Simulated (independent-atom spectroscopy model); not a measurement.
# Angle-resolved photoemission from 0.35 nm VO₂ on MgO

Calculated: angle-resolved photoelectron peak ratio of a uniform film on a substrate, with effective attenuation lengths from TPP-2M inelastic mean free paths (nominal band gaps) corrected for elastic scattering by the single-scattering albedo, Dirac-Hartree-Slater cross sections, magic-angle geometry in the dipole approximation. Angles are from the surface normal. Film VO₂ (4.57 g/cm³) on MgO (3.58 g/cm³), photon energy 1486.7 eV, peaks V 2p3/2 (film) and Mg 1s (substrate).

Attenuation lengths: 1.70 nm for the film peak in the film, 0.465 nm for the substrate peak in the film and 0.545 nm in the substrate.

The ratio is R = R∞·[1 − exp(−d/(L_f cos θ))]/exp(−d/(L_s cos θ)), with L_f and L_s the first two lengths and R∞ = 1.051 the ratio of the bulk signals, which holds the third.

| emission angle (°) | film/substrate ratio |
| --- | --- |
| 0 | 0.414 |
| 10 | 0.425 |
| 20 | 0.460 |
| 30 | 0.529 |
| 40 | 0.661 |
| 45 | 0.768 |
| 50 | 0.927 |
| 55 | 1.18 |
